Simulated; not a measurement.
CaO (rock salt, Fm-3m) at seven volumes, plane-wave PAW PBEsol, scaled uniformly. One row is withheld.

```
V (Å³/atom)  P (GPa)  gap on the k-mesh (eV)
-----------  -------  ----------------------
12.323         13.39                    3.47
12.730             ?                       ?
13.136          3.75                    3.53
13.542         -0.01                    3.54
13.949         -3.21                    3.56
14.355         -5.93                    3.57
14.761         -8.25                    3.57
```

Question: Fit the shown pressures and predict the withheld one.

Answer: P = (3/2)B₀(x^(7/2) − x^(5/2))[1 + (3/4)(B′ − 4)(x − 1)] with x = (V₀/V)^(2/3). Least squares on the six rows gives V₀ = 13.541 Å³/atom, B₀ = 115 GPa, B′ = 4.38. At V = 12.730, x = 1.0420 and P = 8.13 GPa. The run itself gave 8.18 GPa.

Question: Do the same for the gap.

Answer: A parabola in y = ln(V/V₀) gives E_g = 3.55 + (0.5)y + (-3)y² eV; at y = -0.0618 that is about 3.5 eV, as the coefficients are rounded. The run gave 3.50 eV.

The PBEsol relaxation kept the symmetry of its start.

Potentials: the later of the program's two PAW sets.
